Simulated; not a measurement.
ZnS (6H polytype), relaxed with PBE (plane waves, PAW): a = b = 3.8478 Å, c = 18.8766 Å, α = β = 90.00°, γ = 120.00°.

```
Quantity              Value
--------------------  -----
gap (eV)               2.04
B₀ by P(V) fit (GPa)   69.3
```

Question: The same phase is relaxed and computed with HSE06 in the same code. What are the cell and these values now?

Answer: a = b = 3.836 Å, c = 18.805 Å, α = β = 90.00°, γ = 120.00°.

* **gap (eV)**: 3.30
* **B₀ by P(V) fit (GPa)**: 74.9

Not the usual ambient phase: ZnS, 6H polytype. All cells were relaxed under the symmetry of their starts (and spin orders); stability against distortions was not tested throughout.

Potentials: the later of the program's two PAW sets.

The program is a plane-wave DFT code.
